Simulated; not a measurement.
**Formation energy of PaSi2 (AlB2-type structure)**

Computed with an electronic-structure code (plane waves, PAW, 420 eV cutoff): PBEsol, scalar-relativistic, collinear spin, 10×10×8 k-mesh, Gaussian smearing of 0.05 eV; PAW files: the program's generated set soft_2.

The cell came from substitution into a structure type; whether the compound takes it is for experiment to say.

The structure is hexagonal, space group P6/mmm (No. 191). The conventional cell has a = 4.015 Å, b = 4.015 Å, c = 3.890 Å, α = 90.00°, β = 90.00°, γ = 120.00°. Pa (site symmetry 6/mmm) is surrounded by 12 Si at 3.03 Å. Si (site symmetry -6m2) is surrounded by 3 Si at 2.32 Å. (Neighbours are counted to 15 % beyond the shortest distance.)

The elements were computed in their standard states with the same datasets, cutoff and functional (metals past bismuth relaxed, though not below 94.5 % of their measured volumes, the rest of the way estimated from pressure and bulk modulus). Absolute energies hang on the potentials; compare differences alone.

Energy of the relaxed cell (3 atoms, smearing extrapolated to zero): -14711.607 eV. Elements, in eV/atom: Pa -13466.883, Si -621.493.

Problem. What is the formation energy?

Solution. [-14711.607 − (1 × -13466.883 + 2 × -621.493)] / 3 = -0.58 eV/atom, or -56 kJ per mole of atoms.

The value is for 0 K, without zero-point energy. A negative value shows stability against the elements alone, not against other compounds or structures.

The calculation's cell holds 21 valence electrons, an odd number. Without magnetic order each band takes two, so one stays part-filled and the crystal must be a metal. (Only strong correlation, outside this picture, could make a Mott insulator of it.)

Spin–orbit coupling, which matters for such heavy elements, is left out. The run wasn't fully tested for a lower electronic state. The starting moments died out; a magnetic state reached from other starts isn't excluded.

Run times: 5 of the runs behind this (inputs of 3 atoms) took 7.5 to 9.4 s of wall time each (median 8.5 s), on 4 threads (processor not recorded). Launch command: `dft run input.yaml --threads 4 --pin off --max-ram 4096MiB --backend cpu --events-out ev --progress --plain --runs-dir out`. The program was a development build.
